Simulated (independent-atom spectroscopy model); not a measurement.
# PH₆NO₄: microprobe k-ratios

Material: PH₆NO₄, density 1.762 g/cm³ (from a DFT-relaxed cell). k-ratios are calculated against notional pure-element standards by Monte Carlo with 8000 tracks; absorption is included, secondary fluorescence is not, and H to Be give no line. Absorption of lines under 1 keV comes from tables that are poor there, so their k-ratios are uncertain by tens of per cent; lines near an edge of the matrix are ill-defined too.

Beam 15 keV at normal incidence, take-off angle 40°.

```
line  mass share (%)  k-ratio  k / mass fraction  escaping fraction  mean depth (nm)
P Kα            26.9    0.213               0.79               0.87             1000
N Kα            12.2   0.0457               0.38               0.22             1200
O Kα            55.6    0.226               0.41               0.29             1100
```

Run: 0.37 s of CPU time on 1 thread of Intel(R) Xeon(R) Processor @ 2.60GHz (shared host), peak memory 0.87 GiB. The time includes the standards where they had not yet been cached.
